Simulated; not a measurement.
Rh: collinear spin orders tried at one geometry (relaxed with r²SCAN+D4), each a single point on a coarse k-mesh and not all checked for lower states; arrows give the direction of each atom's spin.

A (↑):
```yaml
crystal:
  lattice:
    - [2.55002, 0.00000, 0.00000]
    - [-1.27501, 2.20839, 0.00000]
    - [0.00000, 0.00000, 26.00000]
  atoms:
    - { symbol: Rh, position: [0.00000, 0.00000, 0.50000] }
```

B (↑ ↓):
```yaml
crystal:
  lattice:
    - [2.55002, 0.00000, 0.00000]
    - [0.00000, 4.41677, 0.00000]
    - [0.00000, 0.00000, 26.00000]
  atoms:
    - { symbol: Rh, position: [0.00000, 0.00000, 0.50000] }
    - { symbol: Rh, position: [0.50000, 0.50000, 0.50000] }
```

### Question
Rank these by energy (lowest first), as DFT-r²SCAN+D4 with PAW potentials gives it.

### Answer
A (0 meV/atom), B (123 meV/atom)

The moments in B shrank to about 0.24 μB per atom, against 1.31 μB in A, so the difference is not just the cost of turning spins of fixed size.

Space group P6/mmm (flat triangular-type). The layer was typed in or built on a layer type; whether it exists free-standing was not checked. It is flat by the symmetry kept. Symmetry was held in the r²SCAN+D4 relaxation; whether a distortion lowers the energy is not shown. The runs shown start from the spins given; the last run of the workflow is ferromagnetic, chosen from 2 collinear starts compared on coarse meshes (ties went to the first, and starts can fall back to one state), not a proven ground state. The pairwise dispersion correction was not fitted to metals.

Potentials: the later of the program's two PAW sets.
